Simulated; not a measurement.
TaRu:
```
CELL_PARAMETERS angstrom
      3.05622     0.00000     0.00000
      0.00000     3.05622     0.00000
      0.00000     0.00000     3.42403
ATOMIC_POSITIONS crystal
  Ru 0.00000 0.00000 0.00000
  Ta 0.50000 0.50000 0.50000
```

Relaxed with the unnamed program at the PBE level (PAW). Indices refer to the conventional cell of P4/mmm, a = 3.0562 Å, b = 3.0562 Å, c = 3.4240 Å, α = 90.00°, β = 90.00°, γ = 90.00°.

Simulate the powder diffraction pattern (neutron, λ = 1.5401 Å; lines above 1 %) up to 2θ = 90°.

Simulated powder pattern, neutron, λ = 1.5401 Å (kinematic, ideal powder, no thermal factors, coherent scattering alone; the 30 strongest lines at most, above 1 %, up to 2θ = 90°):

```tsv
2θ (°)	d (Å)	I/Imax (%)	hkl
39.48	2.280	100	(101)
41.75	2.161	45	(110)
53.46	1.712	15	(002)
60.52	1.528	24	(200)
70.04	1.342	40	(112)
74.69	1.269	73	(211)
84.98	1.140	32	(202)
```

The workflow started from an entry of the Crystallography Open Database (COD), which files this formula under 2 space groups. Whether it is the stable phase at ambient conditions was not checked. Symmetry was held in the PBE relaxation; its stability against distortions is not shown here. No spin polarisation was allowed. Axis ratios of metals converge slowly with the k-mesh, so a and c are less sure than the volume. Scalar-relativistic: spin–orbit coupling is off unless named, which matters more the heavier the elements.

Potentials: the later of the program's two PAW sets.
